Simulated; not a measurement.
W2ZrC2O2:
```yaml
crystal:
  lattice:
    - [3.00429, 0.00000, 0.00000]
    - [-1.50214, 2.60179, 0.00000]
    - [0.00000, 0.00000, 42.00000]
  atoms:
    - { symbol: O, position: [0.66667, 0.33333, 0.40718] }
    - { symbol: W, position: [0.33333, 0.66667, 0.43533] }
    - { symbol: C, position: [0.66667, 0.33333, 0.46532] }
    - { symbol: Zr, position: [0.00000, 0.00000, 0.50000] }
    - { symbol: C, position: [0.33333, 0.66667, 0.53468] }
    - { symbol: W, position: [0.66667, 0.33333, 0.56467] }
    - { symbol: O, position: [0.33333, 0.66667, 0.59282] }
```
The layer is periodic in x and y and isolated along z.

Relaxed with r²SCAN+D4.

Tabulate the total density of states from DFT-r²SCAN+D4 with PAW potentials.

States/eV per cell of 7 atoms, means over 0.25 eV bins, energy of the bin centre from the Fermi level.

```tsv
E (eV)	total
-7.85	1.70
-7.60	3.44
-7.35	5.67
-7.10	4.46
-6.85	4.51
-6.60	5.47
-6.35	4.33
-6.10	5.00
-5.85	6.90
-5.60	5.43
-5.35	4.23
-5.10	5.61
-4.85	4.13
-4.60	5.04
-4.35	7.62
-4.10	3.19
-3.85	4.85
-3.60	3.18
-3.35	1.94
-3.10	1.84
-2.85	1.72
-2.60	2.85
-2.35	2.31
-2.10	2.25
-1.85	3.61
-1.60	3.85
-1.35	2.92
-1.10	0.75
-0.85	1.00
-0.60	0.16
-0.35	0.06
-0.10	0.03
0.15	0.34
0.40	2.11
0.65	3.51
0.90	1.95
1.15	2.03
1.40	3.83
1.65	2.55
1.90	3.28
2.15	3.86
2.40	4.47
2.65	4.44
2.90	4.56
3.15	6.56
3.40	5.04
3.65	7.44
3.90	5.36
4.15	5.43
4.40	4.23
4.65	3.24
```

Space group P-3m1 (ordered double-metal MXene-type). The layer was typed in or built on a layer type; whether it exists free-standing was not checked. The cell was relaxed with r²SCAN+D4 under the symmetry of its start; whether a distortion lowers the energy is not shown. No spin polarisation was allowed. No Hubbard U is applied. A small band overlap can be real or an error of a semilocal functional. Scalar-relativistic: spin–orbit coupling is off unless named, which matters more the heavier the elements.

Potentials: the later of the program's two PAW sets.
